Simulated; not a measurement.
WC (rock salt, Fm-3m) is relaxed with PBEsol in a plane-wave PAW code. What lattice parameters of the conventional cell result?

a = 4.346 Å.

Is it a metal or does it have a gap at this level?

No gap at this level.

The workflow started from a Materials Project entry (that database holds measured and hypothetical structures alike); the Crystallography Open Database copy checked does not list it. It is not the phase usual at ambient conditions (space group No. 187). The PBEsol relaxation kept the symmetry of its start; whether a distortion lowers the energy is not shown. No spin polarisation was allowed. Its formation energy is positive at this level, so the cell may be metastable or incomplete. Scalar-relativistic: spin–orbit coupling is off unless named, which matters more the heavier the elements.

Potentials: the earlier of the program's two PAW sets. The files were generated under PBE; for other functionals the program regenerates the frozen cores, and for LDA and PBEsol the local potential too.
